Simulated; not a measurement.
CoPdO₂:
```yaml
crystal:
  lattice:
    - [1.41286, 0.81571, 5.91813]
    - [-1.41286, 0.81571, 5.91813]
    - [0.00000, -1.63143, 5.91813]
  atoms:
    - { symbol: Pd, position: [0.00000, 0.00000, 0.00000] }
    - { symbol: Co, position: [0.50000, 0.50000, 0.50000] }
    - { symbol: O, position: [0.11264, 0.11264, 0.11264] }
    - { symbol: O, position: [0.88736, 0.88736, 0.88736] }
```

Relaxed with the unnamed program at the r²SCAN level (PAW). Indices refer to the conventional cell of R-3m, a = b = 2.8257 Å, c = 17.7544 Å, α = β = 90.00°, γ = 120.00°.

Q: Simulate the powder diffraction pattern (Cu Kα, λ = 1.54184 Å; lines above 1 %) up to 2θ = 90°.

A: Simulated powder pattern, Cu Kα, λ = 1.54184 Å (kinematic, ideal powder, no thermal factors, no anomalous dispersion; the 30 strongest lines at most, above 1 %, up to 2θ = 90°):

| 2θ (°) | d (Å) | I/Imax (%) | hkl |
|---|---|---|---|
| 14.97 | 5.918 | 8.0 | (0003) |
| 30.20 | 2.959 | 50 | (0006) |
| 37.08 | 2.424 | 18 | (1 0 -1 1) |
| 38.15 | 2.359 | 100 | (0 1 -1 2) |
| 42.17 | 2.143 | 48 | (1 0 -1 4) |
| 46.01 | 1.973 | 3.7 | (0009) |
| 51.92 | 1.761 | 3.8 | (1 0 -1 7) |
| 55.93 | 1.644 | 37 | (0 1 -1 8) |
| 62.81 | 1.480 | 5.5 | (0 0 0 12) |
| 64.89 | 1.437 | 22 | (1 0 -1 10) |
| 66.14 | 1.413 | 23 | (1 1 -2 0) |
| 68.25 | 1.374 | 1.3 | (1 1 -2 3) |
| 69.80 | 1.347 | 1.3 | (0 1 -1 11) |
| 74.41 | 1.275 | 21 | (1 1 -2 6) |
| 78.33 | 1.221 | 1.7 | (0 2 -2 1) |
| 78.99 | 1.212 | 10 | (2 0 -2 2) |
| 81.62 | 1.180 | 6.9 | (0 2 -2 4) |
| 84.31 | 1.149 | 3.3 | (1 1 -2 9) |
| 86.42 | 1.126 | 6.2 | (0 1 -1 14) |

The cell was relaxed with r²SCAN under the symmetry of its start. The workflow began spin-polarised and lost its moments. No Hubbard U is applied.

Potentials: the later of the program's two PAW sets.
